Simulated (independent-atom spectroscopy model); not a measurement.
**Simulated characterisation of AlHSO₅**

Density 2.895 g/cm³ (from a DFT-relaxed cell); formula mass 140 g/mol; mass fractions Al 19.3 %, H 0.7 %, S 22.9 %, O 57.1 %.

**Ion backscattering.** Calculated for a thin film: kinematic factor at the mean atomic weight, Rutherford cross section in the laboratory frame with L'Ecuyer screening, area = atoms × cross section. Energy loss, isotope splitting and nuclear resonances are left out, resolution is ideal, and atoms about as light as the ion give no peak.

Conditions: 2.3 MeV ⁴He ions, scattering angle 160°.

```tsv
energy (keV)	assignment	relative intensity	kinematic factor	cross section (b/sr)
853	O	100.0	0.3708	0.0590
1288	Al	57.2	0.5600	0.169
1413	S	87.6	0.6145	0.258
```

**Neutron scattering length density.** Calculated from tabulated bound coherent scattering lengths (real part) and cross sections, with absorption scaled as 1/v; nuclear scattering only.

Wavelength 1.798 Å, hydrogen as deuterium at the same cell volume (the density given is that of the natural compound).

```
Scattering length density                                : 5.23 × 10⁻⁶ Å⁻²
Critical q                                               : 0.0162 Å⁻¹
Absorption coefficient                                   : 0.00949 cm⁻¹
Incoherent coefficient                                   : 0.0257 cm⁻¹
N × coherent cross section (no crystal structure)        : 0.364 cm⁻¹
1/e length, absorption and incoherent                    : 284 mm
X-ray scattering length density at Cu Kα (rₑNΣf₁, Henke) : 24.8 × 10⁻⁶ Å⁻²
```
